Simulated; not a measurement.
**How far is this Ta7F from the hull?**

Level of theory: DFT PBE, scalar-relativistic, plane waves, PAW. Settings: cutoff 420 eV, Γ-centred meshes spaced at most about 0.3 Å⁻¹, and about 0.25 Å⁻¹ or finer for metals (2π included), Gaussian smearing. No spin polarisation.

The zero of energy is the elements' standard structures at the same level (F₂ as a molecule); no fitted shifts are applied.

Temperature and zero-point effects are left out. No dispersion correction is applied, so the spacing and binding between layers, chains or molecules are poorly described (TaF5 C2/m). These runs have no spin–orbit coupling, which can matter for Ta.

The competitors are the elements and 2 reference phases of this chemical system (from databases or known types: TaF3, TaF5), relaxed at the same level; other known phases may be missing.

The candidate was reached from: LiPd7 type (Fm-3m).

```
CELL_PARAMETERS angstrom
0.00000 4.15663 4.15663
4.15663 0.00000 4.15663
4.15663 4.15663 0.00000
ATOMIC_POSITIONS crystal
Ta 0.50000 0.50000 0.50000
Ta 0.00000 0.00000 0.50000
Ta 0.50000 0.00000 0.50000
Ta 0.00000 0.50000 0.50000
Ta 0.50000 0.50000 0.00000
Ta 0.00000 0.50000 0.00000
Ta 0.50000 0.00000 0.00000
F 0.00000 0.00000 0.00000
```

The lowest competing mixture at this composition:

```csv
phase,space group,source,share of atoms,ΔE_f (eV/atom)
Ta,-,element,0.8500,-0.0011
TaF5,C2/m (No. 12),Materials Project,0.1500,-3.235
```

The lowest database cell of Ta (-0.0011) lies slightly below the reference, hence the non-zero entry.

**Question.** What are the hull's energy here, the candidate's formation energy and its margin?

**Answer.** The hull lies at -0.486 eV/atom, the weighted sum of the last column. The candidate has 0.261 eV/atom, which is 0.75 eV/atom above it. The candidate matches no cell in the subsets of the Crystallography Open Database and the Materials Project at hand. The margin is far too high for a likely synthesis.
